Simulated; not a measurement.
A plane-wave DFT run (scalar-relativistic PAW potentials unless the input names others): input and command.

```yaml
crystal:
  lattice:
    - [3.8205518982, 0.0, 0.0]
    - [0.0, 3.8205518982, 0.0]
    - [0.0, 0.0, 3.8205518982]
  atoms:
    - { symbol: Li, position: [0.0, 0.0, 0.0] }
    - { symbol: Ga, position: [0.5, 0.0, 0.5] }
    - { symbol: Ga, position: [0.0, 0.5, 0.5] }
    - { symbol: Ga, position: [0.5, 0.5, 0.0] }
basis:
  ecutwfc: 420
kpoints:
  mp_grid: { grid: [10, 10, 10] }
hamiltonian:
  xc: pbesol
scf:
  occupations: { method: fermi_dirac, width: 0.15 }
  conv_thr: 400
  max_iter: 80
output:
  forces: true
  eigenvalues: true
  stress: true
```

```bash
dft run input.yaml --threads 1 --pin off --max-ram 3072MiB --backend cpu --events-out ev --progress --plain --runs-dir out
```

**Question.** Will this input run?

**Answer.** The program refuses it, because of a keyword of another program (scf.conv_thr: not typed → 400). Without that key it is accepted.

Abridged log:
```
Error: YAML parse error: error: line 19 column 3: unknown field `conv_thr`, expected one of max_iter, algorithm, n_extra_bands, self_checks, convergence, lower_state_search, omitted_lower_state_checks, lower_solution_reach, mixing, occupations, eigensolver, initial_density, exx
  --> <input>:19:3
   |
17 | scf:
18 |   occupations: { method: fermi_dirac, width: 0.15 }
19 |   conv_thr: 400
   |   ^ unknown field `conv_thr`, expected one of max_iter, algorithm, n_extra_bands, self_checks, convergence, lower_state_search, omitted_lower_state_checks, lower_solution_reach, mixing, occupations, eigensolver, initial_density, exx
20 |   max_iter: 80
21 | output:
   |
```